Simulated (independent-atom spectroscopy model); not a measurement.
## Ba₂ErCoCu₂O₇: electron backscattering and penetration

Material: Ba₂ErCoCu₂O₇, density 6.868 g/cm³ (from a DFT-relaxed cell). Monte Carlo simulation with 6000 electron tracks, free-atom Dirac elastic cross sections and the Joy-Luo stopping power; no straggling, secondaries or channelling.

Input settings:

```yaml
task: "sem"
elements: ["Ba", "Er", "Co", "Cu", "O"]
counts: [2, 1, 1, 2, 7]
density: 6.868   # g/cm^3
beam_energy: [2, 10, 20]   # keV
tilt: 60   # deg
```

Beam tilt 60° from the normal.

```
beam (keV)  backscatter coefficient  mean exit energy / beam energy  depth holding 99 % of tracks (nm)  median deposition depth (nm)  radius holding 90 % of exits (nm)
         2                     0.48                            0.72                                 36                           8.0                                 22
        10                     0.53                            0.78                                400                           100                                250
        20                     0.55                            0.80                               1200                           330                                720
```

Run: 0.92 s of CPU time on 1 thread of Intel(R) Xeon(R) Processor @ 2.60GHz (shared host), peak memory 0.87 GiB.
